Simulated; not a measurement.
Mg (9R (Sm type), space group No. 166) at seven volumes, plane-wave PAW r²SCAN, shape and atoms relaxed at each. One row is withheld.

```csv
V (Å³/atom),P (GPa)
20.610,4.45
21.289,2.74
21.969,?
22.648,0.00
23.328,-1.10
24.007,-2.05
24.687,-2.87
```

Question: Fit the shown pressures and predict the withheld one.

Answer: Third-order Birch–Murnaghan: P = (3/2)B₀(x^(7/2) − x^(5/2))[1 + (3/4)(B′ − 4)(x − 1)] with x = (V₀/V)^(2/3). Least squares on the six rows gives V₀ = 22.647 Å³/atom, B₀ = 39.33 GPa, B′ = 3.87. At V = 21.969, x = 1.0205 and P = 1.27 GPa. The run itself gave 1.27 GPa.

Space group R-3m (9R (Sm type)). The first step of the workflow began from a Materials Project structure, measured or hypothetical; the Crystallography Open Database copy checked does not list it. It is not the phase usual at ambient conditions (space group No. 194). The r²SCAN relaxation kept the symmetry of its start; whether a distortion lowers the energy is not shown.

Potentials: the earlier of the program's two PAW sets.
